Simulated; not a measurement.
**Er3H and its competing phases**

All numbers below come from an electronic-structure code, DFT PBE, scalar-relativistic, plane waves, PAW, and for the lanthanide a 4f-in-core norm-conserving potential. Settings: cutoff 770 eV, Γ-centred meshes spaced at most about 0.3 Å⁻¹, and about 0.25 Å⁻¹ or finer for metals (2π included), Gaussian smearing. No spin polarisation.

Formation energies are uncorrected and refer to the elements' standard structures at the same level (H₂ as a molecule).

These are static total energies at zero pressure. With hydrogen, zero-point motion can shift formation energies by some tens of meV/atom.

The competitors are the elements and 2 reference phases of this chemical system (from databases or known types: ErH2, ErH3), relaxed at the same level; other known phases may be missing.

The candidate was reached from: random cell.

```
CELL_PARAMETERS angstrom
4.75303 0.00000 0.00000
0.00000 4.75303 0.00000
0.00000 0.00000 4.75303
ATOMIC_POSITIONS crystal
Er 0.00000 0.50000 0.50000
Er 0.50000 0.00000 0.50000
Er 0.50000 0.50000 0.00000
H 0.50000 0.50000 0.50000
```

The lowest competing mixture at this composition:

```csv
phase,space group,source,share of atoms,ΔE_f (eV/atom)
Er,-,element,0.6250,0.000
ErH2,Fm-3m (No. 225),COD,0.3750,-0.688
```

Q: What are the hull's energy here, the candidate's formation energy and its margin?

A: The hull lies at -0.258 eV/atom, the weighted sum of the last column. The candidate has 0.312 eV/atom, which is 0.57 eV/atom above it. The candidate matches no cell in the subsets of the Crystallography Open Database and the Materials Project at hand. The margin is far too high for a likely synthesis. It has the anti-ReO3 type.

The lanthanide is trivalent by construction, without f bands, f moments or other valences. The reference runs of the other elements, and any phases without the lanthanide, used 420 eV, which shifts energies against them by under 10 meV/atom. The lanthanide's reference is the lowest of its hcp, dhcp and fcc cells.
